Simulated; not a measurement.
# Al₂Co and its competing phases

Computed with an electronic-structure code, DFT PBE, scalar-relativistic, plane waves, PAW. All cells share a 420 eV cutoff and Γ-centred k meshes spaced at most about 0.3 Å⁻¹ (about 0.25 or finer for metals, 2π included). Cells run with spin keep no moment; the others have no spin polarisation.

Energies over the elements count from the elements' standard structures at the same level, with no fitted energy shifts.

Temperature and zero-point effects are left out.

The competitors are the elements and 6 reference phases of this chemical system (from databases or known types: Al3Co, Al5Co2, Al9Co2, AlCo, AlCo3, AlCo4), relaxed at the same level; some compounds that the Crystallography Open Database lists (Al13Co4) aren't among them, so the margin is a lower bound.

The candidate was reached from: random cell.

```cif
data_structure
_symmetry_space_group_name_H-M 'F-43m'
_symmetry_Int_Tables_number 216
_cell_length_a 5.7429
_cell_length_b 5.7429
_cell_length_c 5.7429
_cell_angle_alpha 90.000
_cell_angle_beta 90.000
_cell_angle_gamma 90.000
_cell_volume 189.40
loop_
_atom_site_label
_atom_site_type_symbol
_atom_site_symmetry_multiplicity
_atom_site_Wyckoff_symbol
_atom_site_fract_x
_atom_site_fract_y
_atom_site_fract_z
_atom_site_occupancy
Al1 Al 4 c 0.25000 0.25000 0.25000 1
Al2 Al 4 b 0.50000 0.00000 0.00000 1
Co1 Co 4 d 0.25000 0.25000 0.75000 1
```

The lowest competing mixture at this composition:

| phase | space group | source | share of atoms | ΔE_f (eV/atom) |
| --- | --- | --- | --- | --- |
| AlCo | Pm-3m (No. 221) | Materials Project | 0.2222 | -0.592 |
| Al5Co2 | P6_3/mmc (No. 194) | Materials Project | 0.7778 | -0.452 |

Task: What are the hull's energy here, the candidate's formation energy and its margin?

Result: The hull lies at -0.483 eV/atom, the weighted sum of the last column. The candidate has 0.191 eV/atom, which is at least 0.67 eV/atom above it. The candidate matches no cell in the subsets of the Crystallography Open Database and the Materials Project at hand. The margin is far too high for a likely synthesis. Shaken at random and relaxed again it fell by 0.60 eV/atom, so it probably isn't a firm minimum.
